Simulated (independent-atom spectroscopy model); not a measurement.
# Ba₃TbRu₂O₉: ion backscattering

Material: Ba₃TbRu₂O₉, density 6.748 g/cm³ (from a DFT-relaxed cell). Calculated for a thin film: kinematic factor at the mean atomic weight, Rutherford cross section in the laboratory frame with L'Ecuyer screening, area = atoms × cross section. Energy loss, isotope splitting and nuclear resonances are left out, resolution is ideal, and atoms about as light as the ion give no peak.

Conditions: 2 MeV ⁴He ions, scattering angle 165°.

```
energy (keV)  assignment  relative intensity  kinematic factor  cross section (b/sr)
         732           O                 5.5            0.3659                0.0757
        1711          Ru                41.2            0.8557                  2.57
        1783          Ba               100.0            0.8917                  4.15
        1811          Tb                44.8            0.9057                  5.59
```
